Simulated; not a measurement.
Q: Each is relaxed and computed with PBE in a plane-wave PAW code. Which is the only metal?
A) SiC, wurtzite
B) Ta2C, P4/nmm (Ta on 2a, Ta on 2c, C on 2c)
C) SiCO4, I-4 (Si on 2a, C on 2c, O on 8g)
D) SnC, wurtzite

A: B, Ta2C, P4/nmm (Ta on 2a, Ta on 2c, C on 2c). Ta2C: metal; SiCO4: gap 6.89 eV (indirect); SiC: gap 2.31 eV (indirect); SnC: gap 0.80 eV (direct). Constructed cells (a structure type filled with these elements, in neither database checked): Ta2C, P4/nmm (Ta on 2a, Ta on 2c, C on 2c). Typed or built starts, not in the databases checked: SiCO4, I-4 (Si on 2a, C on 2c, O on 8g); SnC, wurtzite. All cells were relaxed under the symmetry of their starts (and spin orders); stability against distortions was not tested throughout. Rows with no word on spin ran without spin polarisation. Scalar-relativistic: spin–orbit coupling is off unless named, which matters more the heavier the elements.

Potentials: the earlier of the program's two PAW sets.
